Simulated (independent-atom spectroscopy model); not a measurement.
**X-ray reflectivity of MgO / PbS / Si**

Model calculation of the specular X-ray reflectivity by Parratt recursion with Névot-Croce roughness and Henke factors; no beam divergence or background; θ is the grazing angle of incidence, not 2θ. Photon energy 8047.8 eV; layers from the top.

| layer | density (g/cm³) | thickness (nm) | roughness of its top (nm) |
| --- | --- | --- | --- |
| MgO | 3.47 | 17.7 | 0.23 |
| PbS | 7.03 | 3.44 | 0.57 |
| Si | 2.33 | substrate | 0.89 |

(θ (°), log₁₀ R): (0.100, 0.00), (0.150, -0.01), (0.200, -0.01), (0.250, -0.04), (0.300, -0.40), (0.350, -1.49), (0.400, -0.96), (0.450, -1.46), (0.500, -2.78), (0.550, -1.75), (0.600, -1.75), (0.650, -2.34), (0.700, -3.47), (0.750, -2.44), (0.800, -2.39), (0.850, -2.86), (0.900, -5.25), (0.950, -3.27), (1.000, -3.04), (1.050, -3.29), (1.100, -3.93), (1.150, -4.02), (1.200, -3.77), (1.250, -3.79), (1.300, -3.89), (1.350, -4.02), (1.400, -4.26), (1.450, -4.40), (1.500, -4.18), (1.550, -4.09), (1.600, -4.29), (1.650, -4.76), (1.700, -4.68), (1.750, -4.39), (1.800, -4.40), (1.850, -4.71), (1.900, -5.06), (1.950, -4.83), (2.000, -4.67), (2.050, -4.76), (2.100, -5.04), (2.150, -5.19), (2.200, -5.06), (2.250, -4.99), (2.300, -5.08), (2.350, -5.26), (2.400, -5.36), (2.450, -5.31), (2.500, -5.27), (2.550, -5.34), (2.600, -5.48), (2.650, -5.56), (2.700, -5.54), (2.750, -5.52), (2.800, -5.58), (2.850, -5.69), (2.900, -5.76), (2.950, -5.76), (3.000, -5.75), (3.050, -5.81)

The reflectivity stays below one half from 0.3° on. Away from its ends the grid shows 11 minima deeper than 0.02 in log₁₀ R, and log₁₀ R is -5.8 at 3.05°.
